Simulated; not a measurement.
**Stress against strain in LuPd**

```yaml
crystal:
  lattice:
    - [3.41500, 0.00000, 0.00000]
    - [0.00000, 3.41500, 0.00000]
    - [0.00000, 0.00000, 3.41500]
  atoms:
    - { symbol: Lu, position: [0.00000, 0.00000, 0.00000] }
    - { symbol: Pd, position: [0.50000, 0.50000, 0.50000] }
```

Atom numbers follow the list: Lu1, Pd2.

The cell is COD entry 1538201, as deposited and not checked against the literature; nothing was relaxed.

Spin polarisation is left out, and whether a magnetic state lies lower isn't shown here.

No spin–orbit coupling, which matters for the heavy atoms here.

Computed with DFT, PBEsol, all-electron LAPW, scalar-relativistic.

Numerical set-up: a Γ-centred 10×10×10 k mesh, Fermi–Dirac smearing of 0.05 eV, basis error target 0.5 meV/atom, no spin polarisation.

The strain is applied along the Cartesian axes of the cell as listed (the other components stay zero). Fractional coordinates are held (clamped ions).

σ is the change of stress from the unstrained cell, whose pressure is -2.20 GPa (positive in compression); in σ tension is positive, so slopes are stress–strain coefficients at that pressure. In a metal the k mesh adds noise.

Only quantities that a quadratic follows smoothly over the whole series are listed; rougher ones are left out.

```tsv
εzz	σzz (GPa)	σxx (GPa)
-0.0200	-2.56	-1.91
0.0000	0.00	0.00
0.0100	1.18	0.89
0.0200	2.38	1.70
```

Task: Fit the series and read off the stiffness at zero strain.

Result: Least-squares fits y = p0 + p1 x + p2 x² to the rows give σzz (GPa): p1 = 123, p2 = -200; σxx (GPa): p1 = 90.3, p2 = -280. So C11 = 123 GPa and C12 = 90 GPa, which gives B = (C11 + 2 C12)/3 = 101 GPa.

Task: One run, at εzz = -0.0100, is withheld. Predict its row.

Result: The fits give -1.27, -0.92; the run gave -1.23, -0.94.

Run times: 5 timed runs behind this (inputs of 2 atoms) needed 33 to 67 s of wall time each (median 56 s), on one thread of Intel Xeon Platinum 8488C (Sapphire Rapids). Launch command: `dft run input.yaml --threads 1 --pin off --max-ram 3072MiB --backend cpu --events-out ev --progress --plain --runs-dir out`. The hosts were shared, so the times are rough. The program was a development build.
